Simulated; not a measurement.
Sn (simple hexagonal, space group No. 191), a = 3.2079 Å, b = 3.2079 Å, c = 3.0159 Å, α = 90.00°, β = 90.00°, γ = 120.00°.

Relaxed with the unnamed program at the PBEsol level (PAW). Indices refer to the conventional cell of P6/mmm, a = b = 3.208 Å, c = 3.016 Å, α = β = 90.00°, γ = 120.00°.

**Question.** Simulate the powder diffraction pattern (Ag Kα, λ = 0.560885 Å; lines above 1 %) up to 2θ = 30°.

**Answer.** Simulated powder pattern, Ag Kα, λ = 0.560885 Å (kinematic, ideal powder, no thermal factors, no anomalous dispersion; the 30 strongest lines at most, above 1 %, up to 2θ = 30°):

| 2θ (°) | d (Å) | I/Imax (%) | hkl |
|---|---|---|---|
| 10.67 | 3.016 | 41 | (0001) |
| 11.59 | 2.778 | 100 | (1 0 -1 0) |
| 15.78 | 2.043 | 88 | (1 0 -1 1) |
| 20.14 | 1.604 | 22 | (1 1 -2 0) |
| 21.44 | 1.508 | 6.1 | (0002) |
| 22.84 | 1.416 | 30 | (1 1 -2 1) |
| 23.30 | 1.389 | 14 | (2 0 -2 0) |
| 24.43 | 1.325 | 24 | (1 0 -1 2) |
| 25.69 | 1.262 | 21 | (2 0 -2 1) |
| 29.58 | 1.099 | 13 | (1 1 -2 2) |

The start of the workflow was typed in or built on a structure type; neither database checked (COD, Materials Project) lists it. It is not the phase usual at ambient conditions (space group No. 141). The cell was relaxed with PBEsol under the symmetry of its start; whether a distortion lowers the energy is not shown. Axis ratios of metals converge slowly with the k-mesh, so a and c are less sure than the volume. Scalar-relativistic: spin–orbit coupling is off unless named, which matters more the heavier the elements.

Potentials: the earlier of the program's two PAW sets. The files were generated under PBE; for other functionals the program regenerates the frozen cores, and for LDA and PBEsol the local potential too.
